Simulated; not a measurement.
CaSe, square layer, relaxed and computed with two functionals (plane waves, PAW).

```csv
functional,a (Å),thickness (Å),gap (eV),IP (eV)
PBE,(withheld),(withheld),(withheld),(withheld)
r²SCAN+D4,4.098,3.13,2.84,5.11
```

**Question.** Fill in the missing entries.

**Answer.** 
- PBE, a (Å): 4.120
- PBE, thickness (Å): 3.17
- PBE, gap (eV): 2.40
- PBE, IP (eV): 4.93

All cells were relaxed under the symmetry of their starts (and spin orders); stability against distortions was not tested throughout. Scalar-relativistic: spin–orbit coupling is off unless named, which matters more the heavier the elements. Constructed layers (a layer type filled with these elements): CaSe, square layer; CaSe, square layer.

Potentials: the later of the program's two PAW sets.

The program is a plane-wave DFT code.
